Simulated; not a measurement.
Input:

Input:
```yaml
crystal:
  lattice:
    - [2.7604577197, 0.0, 0.0]
    - [-1.3802288599, 2.3906265113, 0.0]
    - [0.0, 0.0, 4.4092842535]
  atoms:
    - { symbol: Mo, position: [0.0, 0.0, 0.5] }
    - { symbol: Rh, position: [0.3333333333, 0.6666666667, 0.0] }
kpoints:
  mp_grid: { grid: [17, 17, 9] }
hamiltonian:
  xc: r2scan
  pseudopotentials: { kind: paw }
scf:
  occupations: { method: gaussian, width: 0.1 }
relax:
  f_tol: 0.002
  max_steps: 60
  cell: { stress_tol: 0.015 }
output: { eigenvalues: true }
```

Output (shortened):

```
Pseudopotential: Mo, paw, valence charge 14
Pseudopotential: Rh, paw, valence charge 17
Functional definition: r2SCAN
Crystal: 2 atoms, lattice volume = 29.098 Å³
Basis set: ecut = 500 eV, 713 PW (Γ), exchange–correlation on 96×96×144 points (64 copies of the dense FFT grid, shifted against one another)
Bands: 20, of which v1, the nominal top of the filled ones, is band 16 counted from 1 (15 counted from 0)
Symmetry: 12 space group operations
Space group: P-6m2 (ITA 187), of the structure as read, at distance tolerance 3.1e-5 Å
k-points: 165 of 2601 (time reversal used)
SCF iter   1: F=—  HF=-11383.054854 eV  |F-HF|=—  |Δ(HF+E_count)|=         —  Δρ=2.41e-2  dr2=3.29e-1  dr2_τ=3.69e-2  ethr=1.77e-3  ⟨swp⟩=5.1  Hψ=14062  notcnv=0
preconditioner: auto → none
SCF iter   2: F=—  HF=-11383.047316 eV  |F-HF|=—  |Δ(HF+E_count)|=   7.54e-3  Δρ=1.58e-2  dr2=8.66e-2  dr2_τ=2.51e-2  ethr=1.06e-3  ⟨swp⟩=2.0  Hψ=5248  notcnv=0  defer=52
SCF iter   3: F=—  HF=-11383.044476 eV  |F-HF|=—  |Δ(HF+E_count)|=   2.84e-3  Δρ=5.03e-3  dr2=2.34e-3  dr2_τ=2.16e-4  ethr=2.79e-4  ⟨swp⟩=1.7  Hψ=3459  notcnv=0  defer=52
SCF iter   4: F=—  HF=-11383.046216 eV  |F-HF|=—  |Δ(HF+E_count)|=   1.74e-3  Δρ=1.53e-3  dr2=8.38e-4  dr2_τ=9.05e-5  ethr=7.54e-6  ⟨swp⟩=2.1  Hψ=4668  notcnv=0  defer=52
SCF iter   5: F=—  HF=-11383.046321 eV  |F-HF|=—  |Δ(HF+E_count)|=   1.05e-4  Δρ=3.87e-4  dr2=6.86e-5  dr2_τ=3.59e-6  ethr=2.70e-6  ⟨swp⟩=2.5  Hψ=4721  notcnv=0  defer=52
SCF iter   6: F=—  HF=-11383.046323 eV  |F-HF|=—  |Δ(HF+E_count)|=   1.30e-6  Δρ=1.01e-4  dr2=1.35e-6  dr2_τ=8.75e-8  ethr=2.21e-7  ⟨swp⟩=1.0  Hψ=3250  notcnv=0  defer=52
SCF iter   7: F=-11383.046324 eV  HF=-11383.046324 eV  |F-HF|=3.42e-8  |Δ(HF+E_count)|=   1.63e-6  Δρ=1.80e-5  dr2=3.41e-8  dr2_τ=3.61e-9  ethr=3.23e-10  ⟨swp⟩=4.5  Hψ=14853  notcnv=0
SCF 1 converged in 7 iterations: F = -11383.046324 eV  dr2 = 3.41e-8
relax step   1: F+E_penalty+E_count = -11383.04632445 eV  Δ(F+E_penalty+E_count) = +0.000e0 eV  max|allowed force component| = 1.475e-17 eV/Å  Δτ_max = 0.0000 Å  P = -0.249 GPa  Ω = 29.098 Å³  (7 SCF iters, dr2 threshold 1.00e-7 eV, accepted)
Crystal: 2 atoms, lattice volume = 29.031 Å³
iter 1 solved again at ethr=1.37e-6 eV; its pass at ethr=3.10e-3 eV (dr2=4.25e-4 eV) is discarded
SCF iter   1: F=—  HF=-11383.045946 eV  |F-HF|=—  |Δ(HF+E_count)|=         —  Δρ=8.95e-4  dr2=4.13e-4  dr2_τ=3.82e-4  ethr=1.37e-6  ⟨swp⟩=2.5  Hψ=16469  notcnv=0
preconditioner: auto → none
SCF iter   2: F=—  HF=-11383.047002 eV  |F-HF|=—  |Δ(HF+E_count)|=   1.06e-3  Δρ=3.43e-3  dr2=7.66e-3  dr2_τ=3.83e-4  ethr=1.33e-6  ⟨swp⟩=2.0  Hψ=5506  notcnv=0  recentre
SCF iter   3: F=—  HF=-11383.046339 eV  |F-HF|=—  |Δ(HF+E_count)|=   6.63e-4  Δρ=1.98e-4  dr2=9.96e-6  dr2_τ=6.69e-7  ethr=1.33e-6  ⟨swp⟩=2.0  Hψ=4560  notcnv=0
SCF iter   4: F=—  HF=-11383.046339 eV  |F-HF|=—  |Δ(HF+E_count)|=   2.32e-7  Δρ=1.02e-4  dr2=1.04e-6  dr2_τ=1.67e-7  ethr=3.21e-8  ⟨swp⟩=1.1  Hψ=3310  notcnv=0
SCF iter   5: F=-11383.046340 eV  HF=-11383.046340 eV  |F-HF|=6.33e-8  |Δ(HF+E_count)|=   8.86e-7  Δρ=2.71e-5  dr2=1.64e-7  dr2_τ=1.61e-8  ethr=6.45e-10  ⟨swp⟩=5.7  Hψ=14554  notcnv=0
SCF 2 converged in 5 iterations: F = -11383.046340 eV  dr2 = 1.64e-7
relax step   2: F+E_penalty+E_count = -11383.04634024 eV  Δ(F+E_penalty+E_count) = -1.579e-5 eV  max|allowed force component| = 4.048e-18 eV/Å  Δτ_max = 0.0000 Å  P = +0.381 GPa  Ω = 29.031 Å³  energy of the carried Pulay correction = +2.408e-5 eV  (5 SCF …
Crystal: 2 atoms, lattice volume = 29.072 Å³
iter 1 solved again at ethr=4.34e-7 eV; its pass at ethr=3.10e-3 eV (dr2=1.34e-4 eV) is discarded
SCF iter   1: F=—  HF=-11383.046257 eV  |F-HF|=—  |Δ(HF+E_count)|=         —  Δρ=4.92e-4  dr2=1.33e-4  dr2_τ=1.15e-4  ethr=4.34e-7  ⟨swp⟩=2.5  Hψ=16080  notcnv=0
preconditioner: auto → none
SCF iter   2: F=—  HF=-11383.046604 eV  |F-HF|=—  |Δ(HF+E_count)|=   3.47e-4  Δρ=1.97e-3  dr2=2.52e-3  dr2_τ=1.26e-4  ethr=4.30e-7  ⟨swp⟩=2.0  Hψ=5487  notcnv=0  recentre
SCF iter   3: F=—  HF=-11383.046383 eV  |F-HF|=—  |Δ(HF+E_count)|=   2.21e-4  Δρ=7.86e-5  dr2=1.01e-6  dr2_τ=1.59e-7  ethr=4.30e-7  ⟨swp⟩=2.0  Hψ=4558  notcnv=0
SCF iter   4: F=—  HF=-11383.046383 eV  |F-HF|=—  |Δ(HF+E_count)|=   5.31e-7  Δρ=4.14e-5  dr2=1.68e-7  dr2_τ=4.17e-8  ethr=3.24e-9  ⟨swp⟩=2.5  Hψ=5581  notcnv=0
SCF iter   5: F=—  HF=-11383.046383 eV  |F-HF|=—  |Δ(HF+E_count)|=   1.65e-7  Δρ=1.41e-5  dr2=5.71e-8  dr2_τ=4.78e-9  ethr=5.43e-10  ⟨swp⟩=2.0  Hψ=5453  notcnv=0
SCF iter   6: F=—  HF=-11383.046383 eV  |F-HF|=—  |Δ(HF+E_count)|=   3.81e-9  Δρ=4.27e-6  dr2=4.75e-9  dr2_τ=5.38e-10  ethr=1.84e-10  ⟨swp⟩=2.0  Hψ=4486  notcnv=0
SCF iter   7: F=—  HF=-11383.046383 eV  |F-HF|=—  |Δ(HF+E_count)|=  8.91e-11  Δρ=1.91e-6  dr2=1.03e-9  dr2_τ=4.66e-11  ethr=1.53e-11  ⟨swp⟩=1.9  Hψ=4624  notcnv=0
SCF iter   8: F=—  HF=-11383.046383 eV  |F-HF|=—  |Δ(HF+E_count)|=  1.27e-10  Δρ=4.75e-7  dr2=6.65e-11  dr2_τ=2.89e-12  ethr=3.33e-12  ⟨swp⟩=2.3  Hψ=5006  notcnv=0
SCF iter  10: F=-11383.046383 eV  HF=-11383.046383 eV  |F-HF|=1.82e-12  |Δ(HF+E_count)|=  1.82e-12  Δρ=2.82e-8  dr2=2.86e-13  dr2_τ=4.10e-14  ethr=1.00e-12  ⟨swp⟩=5.0  Hψ=12968  notcnv=0
SCF 3 converged in 10 iterations: F = -11383.046383 eV  dr2 = 2.86e-13
relax step   3: F+E_penalty+E_count = -11383.04638279 eV  Δ(F+E_penalty+E_count) = -5.834e-5 eV  max|allowed force component| = 3.325e-17 eV/Å  Δτ_max = 0.0000 Å  P = -0.012 GPa  Ω = 29.072 Å³  energy of the carried Pulay correction = +8.892e-6 eV  (10 SCF iters, accepted)
Crystal: 2 atoms, lattice volume = 29.072 Å³
iter 1 solved again at ethr=6.96e-8 eV; its pass at ethr=3.10e-3 eV (dr2=2.16e-5 eV) is discarded
SCF iter   1: F=—  HF=-11383.046372 eV  |F-HF|=—  |Δ(HF+E_count)|=         —  Δρ=3.03e-6  dr2=6.74e-10  dr2_τ=2.79e-9  ethr=6.96e-8  ⟨swp⟩=3.6  Hψ=23086  notcnv=0
preconditioner: auto → none
SCF iter   2: F=—  HF=-11383.046375 eV  |F-HF|=—  |Δ(HF+E_count)|=   2.47e-6  Δρ=4.05e-6  dr2=9.42e-9  dr2_τ=5.49e-10  ethr=2.18e-12  ⟨swp⟩=3.4  Hψ=8491  notcnv=0
SCF iter   3: F=—  HF=-11383.046375 eV  |F-HF|=—  |Δ(HF+E_count)|=  7.53e-10  Δρ=1.58e-6  dr2=5.91e-10  dr2_τ=1.06e-10  ethr=2.18e-12  ⟨swp⟩=2.0  Hψ=4621  notcnv=0
SCF iter   4: F=—  HF=-11383.046375 eV  |F-HF|=—  |Δ(HF+E_count)|=  1.09e-11  Δρ=6.45e-7  dr2=2.27e-11  dr2_τ=2.20e-11  ethr=1.91e-12  ⟨swp⟩=1.0  Hψ=3300  notcnv=0
SCF iter   5: F=—  HF=-11383.046375 eV  |F-HF|=—  |Δ(HF+E_count)|=  2.18e-11  Δρ=1.63e-7  dr2=3.79e-12  dr2_τ=2.06e-12  ethr=1.00e-12  ⟨swp⟩=1.0  Hψ=3300  notcnv=0
SCF iter   6: F=-11383.046375 eV  HF=-11383.046375 eV  |F-HF|=3.64e-12  |Δ(HF+E_count)|=    0.00e0  Δρ=6.30e-8  dr2=6.04e-13  dr2_τ=1.99e-13  ethr=1.00e-12  ⟨swp⟩=5.0  Hψ=12682  notcnv=0
SCF 4 converged in 6 iterations: F = -11383.046375 eV  dr2 = 6.04e-13
relax step   4: F+E_penalty+E_count = -11383.04637464 eV  Δ(F+E_penalty+E_count) = +8.154e-6 eV  max|allowed force component| = 3.354e-17 eV/Å  Δτ_max = 0.0000 Å  P = -0.012 GPa  Ω = 29.072 Å³  stress off target by 1.44e-2 GPa  SCF on the basis re-selected at …
basis re-selected at this cell: Δ(F+E_penalty+E_count) = +8.154e-6 eV, ΔP =  0.000 GPa vs the last step
the relaxation is at rest under the 12 symmetry operations that the run kept from its start: a minimum is not shown …
SCF converged after 6 iterations
Stability not checked: this state was not tested for a lower state beside it, because too few of the mixer's solves of this state at the end of the SCF gave a …
Free energy (F): -11383.046375 eV
Harris-Foulkes:  -11383.046375 eV  (|F-HF|=3.64e-12)
Internal energy: -11383.039325 eV  (E = F + TS)
E sigma→0 (E₀):  -11383.042850 eV
Entropy (-TS):   -0.007050 eV (-3.525 meV/atom)
Fermi energy:    21.765596 eV
--- Per-component energies (eV) ---
  E_band       = -165.745419
  E_kinetic    = 1014.238102
  E_local      = -2410.428010  (includes V_loc(G=0)·N_el)
  E_nonlocal   = 497.104435
  E_hartree    = 842.649538
  E_xc         = -395.778910
  E_vxc        = -571.449579  (∫ρ·V_xc dr)
  E_paw        = -6821.242096  (= ΣΔE_a)
  E_vpaw       = -419.011480  (= ΣTr[D̂ρ^β])
  E_aug_tail   = 0.000651  (compensation charges beyond the density's cutoff)
  E_vtau       = 38.501394  (kinetic-family band-sum trace: ∫τ·v_τ [+ j·A + Jᵃ·Aᵃ] dr)
  E_ewald      = -4108.991871
  E_core_change = -0.591163  (= ΣΔE_core)
  E_smearing   = -0.007050  (= −TS)
  E_closure    = 0.000000  (closes the sum)
  Σ components = -11383.046375   (vs F -11383.046375, Δ=0.00e0)
  [band-id]    e_kinetic+e_local+e_nonlocal+2·e_hartree+e_vxc+e_vpaw+e_augmentation_tail+e_vtau = -165.745411   (vs E_band -165.745419, Δ=7.95e-6)
--- Forces (eV/Å), atoms counted from 1 ---
  atom   1  Mo     0.00000000     0.00000000     0.00000000
  atom   2  Rh     0.00000000     0.00000000     0.00000000
  max |Σ_I F_I| component: 5.32e-17 eV/Å
--- Stress (GPa, compression-positive) ---
       -0.014440       0.000000       0.000000
        0.000000      -0.014440       0.000000
        0.000000       0.000000      -0.006656
  P = ⅓ Tr σ = -0.0118 GPa (-0.118 kbar)
--- Band table (eV; the first three rows and the last of 165) ---
  k-point 0: bands = ["-59.2883", "-41.1958", "-26.4654", "-26.0871", "-26.0871", "-14.5858", "-13.7675", "-13.7675", "13.9125", "15.8457", "18.9799", "18.9799", "19.6947", "20.2306", "20.2306", "21.1779", "21.1779", "23.1070", "24.4809", "24.4809"]
  k-point 1: bands = ["-59.2882", "-41.1962", "-26.4628", "-26.0871", "-26.0871", "-14.5924", "-13.7676", "-13.7676", "14.0519", "15.8886", "18.9490", "18.9490", "19.6131", "20.1578", "20.1578", "21.3072", "21.3072", "22.7018", "24.4893", "24.4893"]
  k-point 2: bands = ["-59.2882", "-41.1971", "-26.4562", "-26.0870", "-26.0870", "-14.6090", "-13.7679", "-13.7679", "14.4494", "16.0006", "18.8852", "18.8852", "19.3845", "19.9915", "19.9915", "21.6191", "21.6191", "21.7532", "24.4918", "24.4918"]
  k-point 164: bands = ["-59.2216", "-40.9508", "-26.4404", "-26.3818", "-26.3811", "-14.7713", "-14.6086", "-14.3805", "17.1402", "17.2803", "17.7829", "17.9652", "18.7611", "20.1511", "21.1188", "21.5432", "22.9823", "24.4856", "29.2286", "31.3317"]
--- Relaxed structure (3 steps of the walk, 2 accepted, 1 SCFs on fresh bases) ---
  F+E_penalty+E_count = -11383.04637464 eV   max|allowed force component| = 3.354e-17 eV/Å   (the final SCF, on the basis selected at the relaxed cell)
  cell:  # Å, volume = 29.0722 Å³
    - [2.758544435890869, 2.8847513710834426e-11, 0.0]
    - [-1.379272217970417, 2.3889695589352824, 0.0]
    - [0.0, 0.0, 4.411506979564038]
  atoms:
    - { symbol: Mo, position: [0.0, -2.775557561562891e-17, 0.49999999999999994] }
    - { symbol: Rh, position: [0.33333333333333326, 0.6666666666666665, 0.0] }
```

Cost: very roughly 100 core-seconds on shared cores.

The workflow started from a Materials Project entry (that database holds measured and hypothetical structures alike); the Crystallography Open Database copy checked does not list it. With Mo and Rh taken as one species the cell has the higher symmetry P6_3/mmc, so it may be an ordered model of a mixed-site phase. Whether it is the stable phase at ambient conditions was not checked. Symmetry was held in the r²SCAN relaxation; whether a distortion lowers the energy is not shown. The run is not spin-polarised. Scalar-relativistic: spin–orbit coupling is off unless named, which matters more the heavier the elements.

Potentials: the later of the program's two PAW sets.

The program is a plane-wave DFT code.
